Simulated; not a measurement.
**TiAgHg2: stiffness from a series of strains**

```yaml
crystal:
  lattice:
    - [4.15000, 0.00000, 0.00000]
    - [0.00000, 4.15000, 0.00000]
    - [0.00000, 0.00000, 4.06000]
  atoms:
    - { symbol: Ti, position: [0.50000, 0.50000, 0.00000] }
    - { symbol: Ag, position: [0.00000, 0.00000, 0.00000] }
    - { symbol: Hg, position: [0.00000, 0.50000, 0.50000] }
    - { symbol: Hg, position: [0.50000, 0.00000, 0.50000] }
```

Atoms are numbered in the order listed.

The cell comes from COD entry 1509376, which wasn't checked; take it as a given geometry.

Spin polarisation is left out, and whether a magnetic state lies lower isn't shown here.

No spin–orbit coupling, which matters for the heavy atoms here.

These are results of DFT, PBEsol, all-electron LAPW, scalar-relativistic, not measurements.

Settings: a Γ-centred 8×8×8 k mesh, Fermi–Dirac smearing of 0.03 eV, basis error target 1 meV/atom, no spin polarisation.

The strain is applied along the Cartesian axes of the cell as listed (the other components stay zero). Fractional coordinates are held (clamped ions).

σ is the change of stress from the unstrained cell, whose pressure is 7.50 GPa (positive in compression); in σ tension is positive, so slopes are stress–strain coefficients at that pressure. In a metal the k mesh adds noise.

Only quantities that a quadratic follows smoothly over the whole series are listed; rougher ones are left out.

```csv
εxx = εyy,σzz (GPa),σxx (GPa)
-0.0200,-5.78,-7.05
0.0000,0.00,0.00
0.0100,2.43,3.00
0.0200,4.66,5.63
```

Task: Fit the series and read off the stiffness at zero strain.

Result: Least-squares fits y = p0 + p1 x + p2 x² to the rows give σzz (GPa): p1 = 261, p2 = -1400; σxx (GPa): p1 = 317, p2 = -1800. So C13 + C23 = 261 GPa and C11 + C12 = 317 GPa, for these axes.

Task: One run, at εxx = εyy = -0.0100, is withheld. Predict its row.

Result: The fits give -2.76, -3.35; the run gave -2.69, -3.36.

Timing: 5 timed runs behind this (inputs of 4 atoms) took 2.3 to 3.5 min of wall time each (median 2.9 min), on one thread of Arm Neoverse V2. Launch command: `dft run input.yaml --threads 1 --pin off --max-ram 4096MiB --backend cpu --events-out ev --progress --plain --runs-dir out`. The hosts were shared, so the times are rough. The program was a development build.
